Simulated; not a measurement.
## MgCu2-type CmPt2

Computed with an electronic-structure code (plane waves, PAW, 420 eV cutoff): PBE+U (U_eff = 4 eV on Cm 5f), scalar-relativistic, collinear spin, Γ-centred 4×4×4 mesh, 0.05 eV Gaussian smearing; PAW files: the program's generated set soft_2.

```
Cm Pt
1.0
     0.00000    3.88989    3.88989
     3.88989    0.00000    3.88989
     3.88989    3.88989    0.00000
Cm Pt
2 4
Direct
  0.75000 0.75000 0.75000
  0.50000 0.50000 0.50000
  0.12500 0.12500 0.12500
  0.62500 0.12500 0.12500
  0.12500 0.62500 0.12500
  0.12500 0.12500 0.62500
```

The start was a prototype's sites filled with these elements; the Crystallography Open Database holds the compound in this structure.

Starting moments: Cm 7.7 μB on each such atom, all parallel.

The open shells were started in several ways at this geometry:
- carried from the relaxation
- from atoms, symmetry kept, no search for lower states
- from atoms, default search
- typed occupation matrices (real harmonics drawn at random), symmetry off
- typed occupation matrices (random orbitals), symmetry off
- from atoms, wider search

(1) Do they end in different states?

Answer:

(1) No. All 6 end within 0.5 meV/atom, with a gap of zero (metallic), spin moments Cm 6.98 μB and occupations Cm1 up: 1.00 1.00 1.00 1.00 1.00 1.00 1.00; Cm1 down: 0.01 0.01 0.01 0.01 0.01 0.01 0.01; Cm2 up: 1.00 1.00 1.00 1.00 1.00 1.00 1.00; Cm2 down: 0.01 0.01 0.01 0.01 0.01 0.01 0.01.

Scalar-relativistic only: spin–orbit splittings of the heavy atoms' levels are missing. Site moments are of spin, integrated over atomic spheres. The k-mesh is coarse, so small energy differences aren't converged.

Run times: 7 of the runs behind this (inputs of 6 atoms) needed 3.4 to 39 s of wall time each (median 5.5 s), on 4 threads of Arm Neoverse V1 (where recorded). Launch command of the longest: `dft run input.yaml --threads 4 --pin off --max-ram 8192MiB --backend cpu --events-out ev --progress --plain --runs-dir out`. Some hosts were shared, so the times are rough. The program was a development build.
